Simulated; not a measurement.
# Relaxing rocksalt-structured NaAt

Method: r²SCAN, scalar-relativistic; no spin polarisation; PAW, 600 eV, Γ-centred 6×6×6 mesh, 0.05 eV Gaussian smearing. The datasets are the program's generated set soft_2.

The structure was built from a prototype; whether the compound forms in it isn't claimed.

The start:

```
CELL_PARAMETERS angstrom
0.00000 3.45738 3.45738
3.45738 0.00000 3.45738
3.45738 3.45738 0.00000
ATOMIC_POSITIONS crystal
Na 0.50000 0.50000 0.50000
At 0.00000 0.00000 0.00000
```

The first steps of the search for zero pressure:

| run | level | k-mesh | kind | V (Å³/atom) | P (GPa) | gap on the mesh (eV) |
| --- | --- | --- | --- | --- | --- | --- |
| 1 | PBE | 6×6×6 | fixed cell | 41.33 | -0.9 | 2.35 |
| 2 | PBE | 6×6×6 | fixed cell | 41.07 | -0.9 | 2.35 |

Problem. At which volume does r²SCAN reach zero pressure?

Solution. 36.88 Å³/atom, about 10.8 % under the start.

The steps that followed:

| run | level | k-mesh | kind | V (Å³/atom) | P (GPa) | E − E(final) (meV/atom) | gap on the mesh (eV) |
| --- | --- | --- | --- | --- | --- | --- | --- |
| 3 | PBE | 6×6×6 | fixed cell | 39.01 | -0.3 | – | 2.41 |
| 4 | r²SCAN | 6×6×6 | fixed cell | 39.01 | -0.7 | 5.2 | 3.11 |
| 5 | r²SCAN | 6×6×6 | fixed cell | 38.82 | -0.7 | 4.3 | 3.11 |
| 6 | r²SCAN | 6×6×6 | fixed cell | 36.88 | 0.0 | 0.0 | 3.20 |

The final structure (symmetry read at 0.01 Å). It takes space group Fm-3m (No. 225, cubic). Conventional cell: a = 6.657 Å, b = 6.657 Å, c = 6.657 Å, α = 90.00°, β = 90.00°, γ = 90.00°. Na (site symmetry m-3m) has 6 At at 3.33 Å as nearest neighbours. At (site symmetry m-3m) is surrounded by 6 Na at 3.33 Å. (Shells end 15 % past the nearest neighbour.)

- At the final geometry the gap, band path included, is 3.20 eV.
- The equation of state gives B0 = 15.4 GPa and B0′ = 4.8.
- The elastic tensor is positive definite (smallest eigenvalue 6.9 GPa).
- Against the elements' standard states, run alike and uncorrected, the formation energy is -1.28 eV/atom.

**Reading the result.**

Within 0.6 eV of the edges the projected states are 100 % At 6p at the top of the valence band and 75 % Na 3s at the bottom of the conduction band. The lowest excitation takes an electron from At back to Na, as in ionic insulators.

Bader charges against formal ones: Na +0.86 (+1), At −0.86 (−1). The cations give up 86 % of the formal charge; Bader charges stay under formal ones because the anions' density reaches into the cations' basins, though a share this high marks a strongly ionic bond.

Kohn–Sham gaps of semilocal functionals lie under measured ones, often by a third or more. For elements this heavy, spin–orbit coupling would shift levels and gaps; it isn't included here. The cutoff lies a little under the one recommended for one of the datasets.

Wall times with 2 atoms in the input, where recorded: PBE single point (3 runs), 1.7 s each; r2SCAN single point (9 runs), 2.7 to 11 s each; r2SCAN elastic-constant run, 23 s. They ran on 2 threads (processor not recorded). This isn't a like-for-like benchmark. The program was a development build.
